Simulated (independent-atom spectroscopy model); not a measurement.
**X-ray reflectivity of Rh / MgO / Al / W / Al₂O₃**

Simulated: specular X-ray reflectivity by Parratt recursion with Névot-Croce roughness and Henke factors; no beam divergence or background; θ is the grazing angle of incidence, not 2θ. Photon energy 8047.8 eV; layers from the top.

```
layer  density (g/cm³)  thickness (nm)  roughness of its top (nm)
   Rh            10.63            4.46                       0.97
  MgO             3.52            22.1                       0.49
   Al             2.41            4.83                       0.35
    W            17.54            1.71                       0.57
Al₂O₃             3.95       substrate                        0.3
```

```tsv
θ (°)	log₁₀ R
0.08	-0.01
0.11	-0.02
0.14	-0.03
0.17	-0.03
0.2	-0.04
0.23	-0.05
0.26	-0.07
0.29	-0.37
0.32	-0.17
0.35	-0.48
0.38	-0.45
0.41	-0.33
0.44	-0.58
0.47	-1.32
0.5	-0.63
0.53	-0.57
0.56	-0.91
0.59	-2.30
0.62	-1.09
0.65	-0.87
0.68	-1.09
0.71	-2.03
0.74	-1.96
0.77	-1.34
0.8	-1.35
0.83	-1.78
0.86	-2.63
0.89	-2.01
0.92	-1.79
0.95	-1.92
0.98	-2.25
1.01	-2.39
1.04	-2.30
1.07	-2.28
1.1	-2.29
1.13	-2.31
1.16	-2.42
1.19	-2.64
1.22	-2.63
1.25	-2.43
1.28	-2.39
1.31	-2.58
1.34	-2.95
1.37	-2.87
1.4	-2.61
1.43	-2.59
1.46	-2.84
1.49	-3.28
1.52	-3.17
1.55	-2.90
```

The reflectivity stays below one half from 0.35° on. Away from its ends the grid shows 10 minima deeper than 0.02 in log₁₀ R, and log₁₀ R is -2.9 at 1.55°.
